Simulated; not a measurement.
## GaN, first-principles data

GaN:
Space group Fm-3m (No. 225); a = b = c = 4.209 Å, α = β = γ = 90.00°

```json
[
 {"atom": "N", "site": "4a", "symmetry": "m-3m", "x": "0.0000", "y": "0.0000", "z": "0.0000"},
 {"atom": "Ga", "site": "4b", "symmetry": "m-3m", "x": "0.5000", "y": "0.5000", "z": "0.5000"}
]
```
(The calculation used a cell of 2 atoms; values per cell refer to that cell.)

Space group Fm-3m (No. 225), rock salt; conventional cell a = 4.2091 Å, b = 4.2091 Å, c = 4.2091 Å, α = 90.00°, β = 90.00°, γ = 90.00°.

Method: DFT-HSE06 with PAW potentials. The cell and atoms are relaxed at this level. Other levels are named where they apply.

Cell and energy:

- Volume per atom = 9.32 Å³
- Density = 7.46 g/cm³

Electronic structure:

- Band gap = 1.94 eV (indirect)
- Valence-band maximum = on the K–Γ line, 53 % of the way from K
- Conduction-band minimum = at X (3 equivalent valleys)
- Smallest direct gap on the standard path = 4.22 eV

Mechanics:

- Bulk modulus (Birch–Murnaghan fit): 250 GPa
- Pressure derivative B′: 4.4

Charges:

- Bader charges: N -1.78, Ga +1.78 e

This is a known high-pressure phase of the composition, computed here at zero pressure and temperature. The cell was relaxed with HSE06 under the symmetry of its start; its stability against distortions is not shown here. The hybrid was solved on a coarse mesh, the path and, where they were found, the r²SCAN edge points; its band edges are the extreme levels among these. Scalar-relativistic: spin–orbit coupling is off unless named, which matters more the heavier the elements.

Potentials: the later of the program's two PAW sets.
